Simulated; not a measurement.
LaGaHO₂:
```yaml
crystal:
  lattice:
    - [4.15107, 0.00000, 0.00000]
    - [0.00000, 4.15107, 0.00000]
    - [0.00000, 0.00000, 3.54520]
  atoms:
    - { symbol: La, position: [0.50000, 0.50000, 0.50000] }
    - { symbol: Ga, position: [0.00000, 0.00000, 0.00000] }
    - { symbol: O, position: [0.50000, 0.00000, 0.00000] }
    - { symbol: O, position: [0.00000, 0.50000, 0.00000] }
    - { symbol: H, position: [0.00000, 0.00000, 0.50000] }
```

Relaxed with PBE. Special points in fractions of this cell's reciprocal vectors: Γ (0.000, 0.000, 0.000); X (0.000, 0.500, 0.000); M (0.500, 0.500, 0.000); Z (0.000, 0.000, 0.500); R (0.000, 0.500, 0.500); A (0.500, 0.500, 0.500).

Question: List the band energies nearest the Fermi level at these points for plane-wave PAW PBE with spin–orbit coupling.

Answer: In eV from the Fermi level; about four levels below and three above (degenerate sets whole), none deeper than 8.9 eV; points with the same levels are listed once.

| k | below | above |
|---|---|---|
| Γ | -4.37 -4.37 -0.79 -0.79 | 0.78 0.78 0.83 0.83 |
| X | -3.67 -3.67 -0.62 -0.62 | 0.71 0.71 0.83 0.83 |
| M | -4.09 -4.09 -3.43 -3.43 | 0.51 0.51 0.58 0.58 |
| Z | -3.72 -3.72 -3.04 -3.04 | 0.60 0.60 0.72 0.72 |
| R | -4.77 -4.77 -4.19 -4.19 | 0.52 0.52 0.69 0.69 0.70 0.70 |
| A | -4.11 -4.11 -4.02 -4.02 | 0.73 0.73 0.85 0.85 |

Space group P4/mmm. The start of the workflow was typed in or built on a structure type; neither database checked (COD, Materials Project) lists it. Whether it is the stable phase at ambient conditions was not checked. The cell was relaxed with PBE under the symmetry of its start; its stability against distortions is not shown here. With an odd number of electrons in the cell and no spin polarisation, the count alone makes it a metal.

Potentials: the earlier of the program's two PAW sets.
